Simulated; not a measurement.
Consider the following.

Ca$_{3}$SnO:
```
Ca3SnO
1.0
    4.84393     0.00000     0.00000
    0.00000     4.84393     0.00000
    0.00000     0.00000     4.84393
Ca Sn O
3 1 1
Direct
  0.00000   0.50000   0.50000
  0.50000   0.00000   0.50000
  0.50000   0.50000   0.00000
  0.00000   0.00000   0.00000
  0.50000   0.50000   0.50000
```

This is the PBE-relaxed structure.

Task: All from PBE in a plane-wave PAW code, unless another level is named. Estimate the electronic character.

Result: no gap, with almost no states at the Fermi level (zero-gap or semimetallic).

Task: Next, the formation energy from the elements (no fitted shifts)?

Result: -1.62 eV/atom.

Space group Pm-3m (anti-perovskite). The workflow started from an entry of the Crystallography Open Database (COD). Whether it is the stable phase at ambient conditions was not checked. Symmetry was held in the PBE relaxation; its stability against distortions is not shown here. The references are the lowest solids computed at this level, not always the standard phases (solids in place of the gases). Spin–orbit coupling is left out wherever it is not named.

Potentials: the later of the program's two PAW sets.
